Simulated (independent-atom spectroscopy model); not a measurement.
Simulated microprobe data: single-scattering Monte Carlo (8000 tracks, Dirac elastic cross sections, Joy-Luo stopping), k-ratios against notional pure-element standards, absorption on the way out, no fluorescence or Coster-Kronig feeding. H to Be give no line.

Problem. At 10 keV and take-off angle 40° a compound of density 5.037 g/cm³ gives the k-ratios Cs Lα 0.274, Sn Lα 0.122, Au Mα 0.378, S Kα 0.159. It holds only these elements. What is its simplest formula?

Solution. The composition follows by iterating the matrix correction: Cs₂SnAu₂S₄, with mass fractions Cs 29.3 %, Sn 13.1 %, Au 43.5 %, S 14.1 %. The matrix corrections, mass fraction over k-ratio, are Cs 1.07, Sn 1.07, Au 1.15, S 0.89; the escaping fractions of the generated X-rays are Cs 0.92, Sn 0.88, Au 0.85, S 0.81.

Run: 0.41 s of CPU time on 1 thread of Intel(R) Xeon(R) Processor @ 2.60GHz (shared host), peak memory 0.87 GiB. The time includes the standards where they had not yet been cached.
